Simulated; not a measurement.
# How the vibrations of SbPb change with volume

Theory: DFT PBEsol, scalar-relativistic, plane waves, PAW. Settings: 420 eV plane-wave cutoff, Γ-centred 12×12×12 mesh, Fermi-Dirac smearing of 0.15 eV. No spin polarisation. Phonons by linear response, acoustic sum rule imposed.

The cell, relaxed at this level:
```
CELL_PARAMETERS angstrom
0.00000 3.13323 3.13323
3.13323 0.00000 3.13323
3.13323 3.13323 0.00000
ATOMIC_POSITIONS crystal
Sb 0.50000 0.50000 0.50000
Pb 0.00000 0.00000 0.00000
```

In a metal, frequencies depend on the k mesh and the smearing, soft modes most. Some empty bands missed the eigensolver's threshold. Spin–orbit coupling is left out, which matters for heavy elements.

Cells at 0.98 and 1.02 times the equilibrium volume were relaxed in shape and atoms as far as symmetry leaves them free; γ = −d ln ν / d ln V, modes matched by rank. Linear response on a 2×2×2 q mesh; q in fractions of the reciprocal vectors.

Task: Give the frequencies (cm⁻¹) at the three volumes and the mode Grüneisen parameters.

Result:
| q | 0.98 V | V | 1.02 V | γ | degeneracy |
| --- | --- | --- | --- | --- | --- |
| 0.00 0.00 0.00 | 87 | 81 | 76 | 3.22 | 3 |
| 0.00 0.00 -0.50 | 71 | 68 | 65 | 2.21 | 2 |
| 0.00 0.00 -0.50 | 88 | 85 | 81 | 1.96 | 1 |
| 0.00 0.00 -0.50 | 98 | 94 | 90 | 2.04 | 2 |
| 0.00 0.00 -0.50 | 112 | 108 | 104 | 1.89 | 1 |
| 0.00 -0.50 -0.50 | 15i | 13i | 11i | – | 2 |
| 0.00 -0.50 -0.50 | 12i | 7i | ≈0 | – | 1 |
| 0.00 -0.50 -0.50 | 88 | 82 | 76 | 3.88 | 2 |
| 0.00 -0.50 -0.50 | 111 | 104 | 98 | 3.13 | 1 |


Task: What pressures hold the two strained cells, and what bulk modulus follows?

Result: 1.04 GPa at 0.98 V and -0.93 GPa at 1.02 V, so B = −dP/d ln V ≈ 49 GPa.

Wall-clock times, where recorded: PBEsol single point (2 runs, 2 atoms), 3.8 to 3.9 s each; PBEsol cell relaxation (2 atoms), 14 s; PBEsol phonon run (3 runs), 2.7 to 3 min each. They ran on 2 threads (processor not recorded). This isn't a like-for-like benchmark. The program was a development build.
